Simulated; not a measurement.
Input:

Input:
```yaml
crystal:
  lattice:
    - [4.0686499312, 0.0, 0.0]
    - [-2.0343249656, 3.5591456561, 0.0]
    - [0.0, 0.0, 37.0]
  periodic: [true, true, false]
  atoms:
    - { symbol: Ge, position: [0.3333333333, 0.6666666667, 0.4905581718] }
    - { symbol: Ge, position: [0.6666666667, 0.3333333333, 0.5094418282] }
    - { symbol: Br, position: [0.3333333333, 0.6666666667, 0.4279852531] }
    - { symbol: Br, position: [0.6666666667, 0.3333333333, 0.5720147469] }
kpoints:
  mp_grid: { grid: [12, 12, 1] }
hamiltonian:
  xc: r2scan
  dispersion: d4
  pseudopotentials: { kind: paw }
scf:
  occupations: { method: gaussian, width: 0.005 }
relax:
  f_tol: 0.005
  max_steps: 150
output:
  eigenvalues: true
  stress: true
  write_potential: true
  volumetric_format: []
```

Output (shortened):

```
WARN output.stress: scf.convergence.dr2_threshold = 2.5e-8 eV (the default of a walk held to its f_tol) is looser than the 4e-10 eV advised for a printed …
Pseudopotential: Ge, paw, valence charge 14
Pseudopotential: Br, paw, valence charge 7
Functional definition: r2SCAN
Crystal: 4 atoms, lattice volume = 535.794 Å³
Basis set: ecut = 500 eV, 13641 PW (Γ), exchange–correlation on 120×120×1080 points (64 copies of the dense FFT grid, shifted against one another)
Bands: 26, of which v1, the nominal top of the filled ones, is band 21 counted from 1 (20 counted from 0)
Symmetry: 4 space group operations
Space group: C2/m (ITA 12), of the structure as read, at distance tolerance 8.1e-5 Å
k-points: 43 of 144
SCF iter   1: F=—  HF=-14193.383710 eV  |F-HF|=—  |Δ(HF+E_count)|=         —  Δρ=2.46e-3  dr2=1.69e-2  dr2_τ=1.58e-2  ethr=1.77e-3  ⟨swp⟩=13.0  Hψ=7694  notcnv=0
preconditioner: auto → Resta (q_TF=auto, 1.785 Å⁻¹)
SCF iter   2: F=—  HF=-14193.406408 eV  |F-HF|=—  |Δ(HF+E_count)|=   2.27e-2  Δρ=8.87e-4  dr2=3.65e-3  dr2_τ=4.85e-5  ethr=4.02e-5  ⟨swp⟩=4.1  Hψ=3247  notcnv=0  defer=43
SCF iter   3: F=—  HF=-14193.406969 eV  |F-HF|=—  |Δ(HF+E_count)|=   5.61e-4  Δρ=4.66e-4  dr2=8.58e-4  dr2_τ=1.33e-5  ethr=8.69e-6  ⟨swp⟩=3.2  Hψ=2325  notcnv=0  defer=43
SCF iter   4: F=—  HF=-14193.407289 eV  |F-HF|=—  |Δ(HF+E_count)|=   3.20e-4  Δρ=1.17e-4  dr2=2.55e-4  dr2_τ=5.80e-6  ethr=2.04e-6  ⟨swp⟩=4.2  Hψ=2225  notcnv=0  defer=43
SCF iter   5: F=—  HF=-14193.407333 eV  |F-HF|=—  |Δ(HF+E_count)|=   4.37e-5  Δρ=2.69e-5  dr2=6.20e-6  dr2_τ=1.70e-7  ethr=6.07e-7  ⟨swp⟩=2.8  Hψ=1737  notcnv=0  defer=43
SCF iter   6: F=-14193.407344 eV  HF=-14193.407342 eV  |F-HF|=1.40e-6  |Δ(HF+E_count)|=   9.45e-6  Δρ=8.96e-6  dr2=4.29e-7  dr2_τ=1.51e-8  ethr=1.49e-9  ⟨swp⟩=22.8  Hψ=12872  notcnv=0
SCF 1 converged in 6 iterations: F = -14193.407344 eV  dr2 = 4.29e-7
relax step   1: F+E_penalty+E_count = -14193.40734372 eV  Δ(F+E_penalty+E_count) = +0.000e0 eV  max|allowed force component| = 7.801e-2 eV/Å  Δτ_max = 0.0000 Å  (6 SCF iters, dr2 threshold 6.25e-7 eV, accepted)
Crystal: 4 atoms, lattice volume = 535.794 Å³
iter 1 solved again at ethr=4.10e-7 eV; its pass at ethr=3.10e-3 eV (dr2=1.72e-4 eV) is discarded
SCF iter   1: F=—  HF=-14193.406743 eV  |F-HF|=—  |Δ(HF+E_count)|=         —  Δρ=2.26e-4  dr2=1.63e-4  dr2_τ=6.66e-4  ethr=4.10e-7  ⟨swp⟩=3.7  Hψ=4360  notcnv=0  defer=43
preconditioner: auto → Resta (q_TF=auto, 1.785 Å⁻¹)
SCF iter   2: F=—  HF=-14193.407659 eV  |F-HF|=—  |Δ(HF+E_count)|=   9.16e-4  Δρ=1.41e-4  dr2=6.72e-5  dr2_τ=1.91e-6  ethr=3.89e-7  ⟨swp⟩=3.2  Hψ=2081  notcnv=0  defer=43
SCF iter   3: F=—  HF=-14193.407664 eV  |F-HF|=—  |Δ(HF+E_count)|=   5.49e-6  Δρ=5.92e-5  dr2=1.30e-5  dr2_τ=4.64e-7  ethr=1.60e-7  ⟨swp⟩=2.3  Hψ=1483  notcnv=0  defer=43
SCF iter   4: F=-14193.407667 eV  HF=-14193.407667 eV  |F-HF|=6.86e-8  |Δ(HF+E_count)|=   2.79e-6  Δρ=7.44e-6  dr2=2.79e-7  dr2_τ=1.64e-8  ethr=9.06e-10  ⟨swp⟩=21.8  Hψ=12628  notcnv=0
SCF 2 converged in 4 iterations: F = -14193.407667 eV  dr2 = 2.79e-7
relax step   2: F+E_penalty+E_count = -14193.40766720 eV  Δ(F+E_penalty+E_count) = -3.235e-4 eV  max|allowed force component| = 1.527e-2 eV/Å  Δτ_max = 0.0064 Å  (4 SCF iters, dr2 threshold 3.80e-7 eV, accepted)
Crystal: 4 atoms, lattice volume = 535.794 Å³
SCF iter   1: F=—  HF=-14193.407450 eV  |F-HF|=—  |Δ(HF+E_count)|=         —  Δρ=9.57e-5  dr2=2.41e-5  dr2_τ=1.71e-4  ethr=8.43e-7  ⟨swp⟩=4.7  Hψ=2836  notcnv=0  defer=43
preconditioner: auto → Resta (q_TF=auto, 1.785 Å⁻¹)
SCF iter   2: F=—  HF=-14193.407735 eV  |F-HF|=—  |Δ(HF+E_count)|=   2.86e-4  Δρ=5.29e-5  dr2=7.37e-6  dr2_τ=4.06e-7  ethr=5.73e-8  ⟨swp⟩=3.2  Hψ=2469  notcnv=0  defer=43
SCF iter   3: F=—  HF=-14193.407737 eV  |F-HF|=—  |Δ(HF+E_count)|=   1.51e-6  Δρ=1.14e-5  dr2=2.56e-6  dr2_τ=5.25e-8  ethr=1.75e-8  ⟨swp⟩=3.1  Hψ=1903  notcnv=0  defer=43
SCF iter   4: F=—  HF=-14193.407737 eV  |F-HF|=—  |Δ(HF+E_count)|=   4.43e-7  Δρ=4.89e-6  dr2=2.17e-7  dr2_τ=5.70e-9  ethr=6.09e-9  ⟨swp⟩=2.3  Hψ=1454  notcnv=0  defer=43
SCF iter   5: F=-14193.407736 eV  HF=-14193.407736 eV  |F-HF|=4.74e-9  |Δ(HF+E_count)|=   2.03e-8  Δρ=1.38e-6  dr2=6.51e-9  dr2_τ=3.18e-10  ethr=5.95e-11  ⟨swp⟩=18.8  Hψ=11445  notcnv=0
SCF 3 converged in 5 iterations: F = -14193.407736 eV  dr2 = 6.51e-9
relax step   3: F+E_penalty+E_count = -14193.40773649 eV  Δ(F+E_penalty+E_count) = -6.929e-5 eV  max|allowed force component| = 5.602e-3 eV/Å  Δτ_max = 0.0033 Å  (5 SCF iters, accepted)
Crystal: 4 atoms, lattice volume = 535.794 Å³
SCF iter   1: F=—  HF=-14193.407648 eV  |F-HF|=—  |Δ(HF+E_count)|=         —  Δρ=2.67e-5  dr2=3.42e-6  dr2_τ=3.50e-5  ethr=9.12e-8  ⟨swp⟩=3.0  Hψ=2787  notcnv=0  defer=43
preconditioner: auto → Resta (q_TF=auto, 1.785 Å⁻¹)
SCF iter   2: F=—  HF=-14193.407741 eV  |F-HF|=—  |Δ(HF+E_count)|=   9.37e-5  Δρ=1.43e-5  dr2=7.82e-7  dr2_τ=2.62e-8  ethr=8.15e-9  ⟨swp⟩=3.0  Hψ=2306  notcnv=0  defer=43
SCF iter   3: F=—  HF=-14193.407741 eV  |F-HF|=—  |Δ(HF+E_count)|=   5.21e-8  Δρ=6.15e-6  dr2=1.57e-7  dr2_τ=5.39e-9  ethr=1.86e-9  ⟨swp⟩=2.2  Hψ=1422  notcnv=0  defer=43
SCF iter   4: F=-14193.407742 eV  HF=-14193.407742 eV  |F-HF|=2.93e-9  |Δ(HF+E_count)|=   2.50e-8  Δρ=1.00e-6  dr2=5.88e-9  dr2_τ=1.85e-10  ethr=5.95e-11  ⟨swp⟩=16.3  Hψ=10542  notcnv=0
SCF 4 converged in 4 iterations: F = -14193.407742 eV  dr2 = 5.88e-9
relax step   4: F+E_penalty+E_count = -14193.40774152 eV  Δ(F+E_penalty+E_count) = -5.031e-6 eV  max|allowed force component| = 4.610e-4 eV/Å  Δτ_max = 0.0015 Å  (4 SCF iters, accepted)
Crystal: 4 atoms, lattice volume = 535.794 Å³
iter 1 solved again at ethr=1.42e-11 eV; its pass at ethr=3.10e-3 eV (dr2=5.97e-9 eV) is discarded
SCF iter   1: F=—  HF=-14193.407742 eV  |F-HF|=—  |Δ(HF+E_count)|=         —  Δρ=1.00e-6  dr2=5.88e-9  dr2_τ=1.85e-10  ethr=1.42e-11  ⟨swp⟩=1.0  Hψ=5737  notcnv=0
preconditioner: auto → Resta (q_TF=auto, 1.785 Å⁻¹)
SCF iter   2: F=-14193.407742 eV  HF=-14193.407742 eV  |F-HF|=1.10e-9  |Δ(HF+E_count)|=   4.42e-9  Δρ=4.74e-7  dr2=8.87e-10  dr2_τ=3.26e-11  ethr=1.40e-11  ⟨swp⟩=11.7  Hψ=8628  notcnv=0
SCF 5 converged in 2 iterations: F = -14193.407742 eV  dr2 = 8.87e-10
WARN: The output density's exchange-correlation potential varies sharply where the density is thin …
the relaxation is at rest under the 4 symmetry operations that the run kept from its start: a minimum is not shown …
SCF converged after 2 iterations
Stability not checked: this state was not tested for a lower state beside it, because too few of the mixer's solves of this state at the end of the SCF gave a …
Free energy (F): -14193.407742 eV
Harris-Foulkes:  -14193.407742 eV  (|F-HF|=1.10e-9)
Internal energy: -14193.407742 eV  (E = F + TS)
E sigma→0 (E₀):  -14193.407742 eV
Fermi energy:    -5.571724 eV
--- Per-component energies (eV) ---
  E_band       = -883.282617
  E_kinetic    = 487.885037
  E_local      = -87376.445420  (includes V_loc(G=0)·N_el)
  E_nonlocal   = 980.173540
  E_hartree    = 43020.444069
  E_xc         = -637.820661
  E_vxc        = -362.914401  (∫ρ·V_xc dr)
  E_paw        = -8608.893579  (= ΣΔE_a)
  E_vpaw       = -672.544477  (= ΣTr[D̂ρ^β])
  E_aug_tail   = 0.000028  (compensation charges beyond the density's cutoff)
  E_vtau       = 19.673124  (kinetic-family band-sum trace: ∫τ·v_τ [+ j·A + Jᵃ·Aᵃ] dr)
  E_ewald      = 37944.014336
  E_disp       = -0.277172  (pairwise vdW)
  E_core_change = -2.487919  (= ΣΔE_core)
  E_smearing   =  0.000000  (= −TS)
  E_closure    =  0.000000  (closes the sum)
  Σ components = -14193.407742   (vs F -14193.407742, Δ=0.00e0)
  [band-id]    e_kinetic+e_local+e_nonlocal+2·e_hartree+e_vxc+e_vpaw+e_augmentation_tail+e_vtau = -883.284432   (vs E_band -883.282617, Δ=-1.82e-3)
--- Forces (eV/Å), atoms counted from 1 ---
  atom   1  Ge     0.00000000     0.00032196     0.00000137
  atom   2  Ge     0.00000000    -0.00032196    -0.00000137
  atom   3  Br     0.00000000     0.00049268    -0.00019018
  atom   4  Br     0.00000000    -0.00049268     0.00019018
  max |Σ_I F_I| component: 0.00e0 eV/Å
--- 2D stress c σ (N/m, compression-positive) ---
        0.511976       0.000000       0.000000
        0.000000       0.111567       0.000000
        0.000000       0.000000       0.000000
  P = ½ c Tr σ = 0.3118 N/m
--- Band table (eV; the first three rows and the last of 43) ---
  k-point 0: bands = ["-31.2322", "-31.2272", "-31.2108", "-31.1796", "-31.1790", "-31.1506", "-31.0101", "-31.0071", "-30.9829", "-30.9758", "-21.4190", "-21.2179", "-17.2314", "-11.7940", "-9.2237", "-7.9897", "-7.9457", "-7.4743", "-7.4500", "-5.8609", …
  k-point 1: bands = ["-31.2348", "-31.2326", "-31.2140", "-31.1753", "-31.1741", "-31.1445", "-31.0174", "-31.0162", "-30.9770", "-30.9689", "-21.4009", "-21.2069", "-17.1674", "-11.8140", "-9.2343", "-8.3493", "-8.0155", "-7.5809", "-7.4680", "-6.5517", …
  k-point 2: bands = ["-31.2427", "-31.2404", "-31.2208", "-31.1668", "-31.1654", "-31.1276", "-31.0325", "-31.0307", "-30.9695", "-30.9562", "-21.3507", "-21.1769", "-16.9763", "-11.9168", "-9.2911", "-9.1153", "-8.1974", "-7.8483", "-7.5200", "-7.1806", …
  k-point 42: bands = ["-31.2637", "-31.2522", "-31.2443", "-31.1456", "-31.1058", "-31.0893", "-31.0676", "-31.0602", "-31.0042", "-30.9103", "-21.1166", "-21.0575", "-15.5607", "-13.5795", "-9.9928", "-9.9660", "-9.4264", "-8.4466", "-8.2658", "-7.9255", …
  ° read free of the cell's end (the report's vacuum.weakly_bound_levels)
--- Relaxed structure (4 steps of the walk, 4 accepted, 0 SCFs on fresh bases) ---
  F+E_penalty+E_count = -14193.40774152 eV   max|allowed force component| = 4.610e-4 eV/Å
  cell:  # Å, volume = 535.7940 Å³
    - [4.0686499312, 0.0, 0.0]
    - [-2.0343249656, 3.5591456561, 0.0]
    - [0.0, 0.0, 37.0]
  atoms:
    - { symbol: Ge, position: [0.3338129021568824, 0.667625804313765, 0.49046967342306297] }
    - { symbol: Ge, position: [0.6661870978431176, 0.33237419568623516, 0.5095303265769371] }
    - { symbol: Br, position: [0.3339170352895836, 0.6678340705791673, 0.42792588744932347] }
    - { symbol: Br, position: [0.6660829647104164, 0.33216592942083273, 0.5720741125506766] }
```

Cost: about 6 core-minutes (a rough figure) on shared cores.

This run is a variant of the relaxed cell: strain -1 % along x, +0 % along y, atoms relaxed.

The layer was typed in or built on a layer type; whether it exists free-standing was not checked. The strained cell keeps its size and symmetry.

Potentials: the later of the program's two PAW sets.

The program is a plane-wave DFT code.
